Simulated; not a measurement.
How far is this HfPb5O2 from the hull?

Computed with an electronic-structure code, DFT PBE, scalar-relativistic, plane waves, PAW. All cells share a 420 eV cutoff and Γ-centred k meshes spaced about 0.3 Å⁻¹ or finer (0.25 for metals, 2π included). No spin polarisation.

The zero of energy is the elements' standard structures at the same level (O₂ as a molecule); no fitted shifts are applied.

These are static total energies at zero pressure. Spin–orbit coupling, which can matter for Hf and Pb, is left out.

The competitors are the elements and 8 reference phases of this chemical system (from databases or known types: Hf3Pb, HfO2, HfPbO3, Pb2O, Pb2O3, Pb3O4, PbO, PbO2), relaxed at the same level; other known phases may be missing.

The candidate was reached from: a cell proposed by chemical analogy.

```xyz
8
Lattice="3.3646 0.0000 0.0000 -1.6823 2.9138 0.0000 0.0000 0.0000 22.7153" Properties=species:S:1:pos:R:3 pbc="T T T"
Hf    0.0000    0.0000    0.0000
Pb    0.0000    0.0000    5.2227
Pb    0.0000    0.0000   17.4926
Pb    1.6823    0.9713   14.5159
Pb    0.0000    1.9425    8.1994
Pb    0.0000    0.0000   11.3576
O     1.6823    0.9713   21.7969
O     0.0000    1.9425    0.9184
```

Problem. Into what would it decompose?

Solution. Its formation energy is -1.127 eV/atom. The lowest competing mixture at this composition is this:

```tsv
phase	space group	source	share of atoms	ΔE_f (eV/atom)
Pb	-	element	0.6250	-0.0066
HfO2	P2_1/c (No. 14)	COD	0.3750	-3.461
```

The lowest database cell of Pb (-0.0066) lies slightly below the reference, hence the non-zero entry.

The mixture lies at -1.302 eV/atom, and the candidate lies 175 meV/atom above it. The candidate matches no cell in the subsets of the Crystallography Open Database and the Materials Project at hand. It is metastable at best. Phonons aren't part of this comparison.
